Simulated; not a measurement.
TiSiO:
```xyz
6
Lattice="3.1861 0.0000 0.0000 0.0000 3.1861 0.0000 0.0000 0.0000 6.7862" Properties=species:S:1:pos:R:3 pbc="T T T"
Ti     0.0000     1.5930     4.6452
Ti     1.5930     0.0000     2.1410
Si     0.0000     0.0000     0.0000
Si     1.5930     1.5930     0.0000
O      1.5930     0.0000     4.1404
O      0.0000     1.5930     2.6458
```

Relaxed with PBEsol. Special points in fractions of this cell's reciprocal vectors: Γ (0.000, 0.000, 0.000); X (0.000, 0.500, 0.000); M (0.500, 0.500, 0.000); Z (0.000, 0.000, 0.500); R (0.000, 0.500, 0.500); A (0.500, 0.500, 0.500).

Problem. List the band energies nearest the Fermi level at these points for PBEsol (plane waves, PAW).

Solution. In eV from the Fermi level; about four levels below and three above (degenerate sets whole), none deeper than 8.9 eV; points with the same levels are listed once.

```json
[
 {"k": "Γ", "below": "-2.42 -2.40 -1.58 -0.09", "above": "0.49 0.49 0.80"},
 {"k": "X", "below": "-1.86 -1.86 -0.37 -0.37", "above": "0.23 0.23 1.73 1.73"},
 {"k": "M", "below": "-4.50 -4.50 -1.92 -1.92", "above": "1.32 1.32 1.39 1.39"},
 {"k": "Z", "below": "-2.33 -2.33 -2.17 -1.93", "above": "0.50 0.50 0.71"},
 {"k": "R", "below": "-2.76 -2.76 -0.11 -0.11", "above": "0.63 0.63 1.61 1.61"},
 {"k": "A", "below": "-4.08 -4.08 -2.51 -2.51", "above": "0.52 0.52 1.37 1.37"}
]
```

Space group P4/nmm. The start of the workflow was typed in or built on a structure type; neither database checked (COD, Materials Project) lists it. Whether it is the stable phase at ambient conditions was not checked. The cell was relaxed with PBEsol under the symmetry of its start; its stability against distortions is not shown here. The workflow began spin-polarised and lost its moments. The compound may be a true metal, but semilocal functionals without U, or a wrong spin order, can also close a gap.

Potentials: the earlier of the program's two PAW sets. The files were generated under PBE; for other functionals the program regenerates the frozen cores, and for LDA and PBEsol the local potential too.
